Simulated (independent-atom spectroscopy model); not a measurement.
Calculated for a thin film: kinematic factor at the mean atomic weight, Rutherford cross section in the laboratory frame with L'Ecuyer screening, area = atoms × cross section. Energy loss, isotope splitting and nuclear resonances are left out, resolution is ideal, and atoms about as light as the ion give no peak. Conditions: 1 MeV ⁴He ions, scattering angle 160°.

Question: Which composition gives this spectrum?

| energy (keV) | relative intensity |
| --- | --- |
| 371 | 1.7 |
| 604 | 6.6 |
| 788 | 27.0 |
| 895 | 100.0 |

In this model the signal per atom, relative to the largest, is 0.0172 for the peak at 371, 0.0661 for the peak at 604, 0.270 for the peak at 788, 1.00 for the peak at 895.

A. Ce₂ZnP₂O
B. Ce₂Zn₃PO
C. Ce₂Zn₃PO₂
D. CeZnPO

Answer: D. Assignments: 371 O, 604 P, 788 Zn, 895 Ce. Intensity over signal per atom gives O 1.7/0.0172 ≈ 100, P 6.6/0.0661 ≈ 100, Zn 27.0/0.270 ≈ 100, Ce 100.0/1.00 ≈ 100, in the ratio 1 : 1 : 1 : 1.
